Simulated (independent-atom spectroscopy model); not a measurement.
**X-ray reflectivity of Co / GaAs**

Model calculation of the specular X-ray reflectivity by Parratt recursion with Névot-Croce roughness and Henke factors; no beam divergence or background; θ is the grazing angle of incidence, not 2θ. Photon energy 6930.3 eV; layers from the top.

| layer | density (g/cm³) | thickness (nm) | roughness of its top (nm) |
| --- | --- | --- | --- |
| Co | 8.79 | 2.54 | 0.56 |
| GaAs | 5.32 | substrate | 0.61 |

(θ (°), log₁₀ R): (0.100, -0.01), (0.150, -0.01), (0.200, -0.01), (0.250, -0.02), (0.300, -0.03), (0.350, -0.09), (0.400, -0.59), (0.450, -0.88), (0.500, -1.09), (0.550, -1.26), (0.600, -1.41), (0.650, -1.55), (0.700, -1.67), (0.750, -1.79), (0.800, -1.91), (0.850, -2.02), (0.900, -2.13), (0.950, -2.24), (1.000, -2.35), (1.050, -2.46), (1.100, -2.57), (1.150, -2.69), (1.200, -2.80), (1.250, -2.92), (1.300, -3.03), (1.350, -3.16), (1.400, -3.28), (1.450, -3.41), (1.500, -3.54), (1.550, -3.67), (1.600, -3.80), (1.650, -3.94), (1.700, -4.08), (1.750, -4.23), (1.800, -4.37), (1.850, -4.50), (1.900, -4.64), (1.950, -4.76), (2.000, -4.87), (2.050, -4.96)

The reflectivity stays below one half from 0.4° on. Away from its ends the grid shows no minima deeper than 0.02 in log₁₀ R, and log₁₀ R is -5.0 at 2.05°.
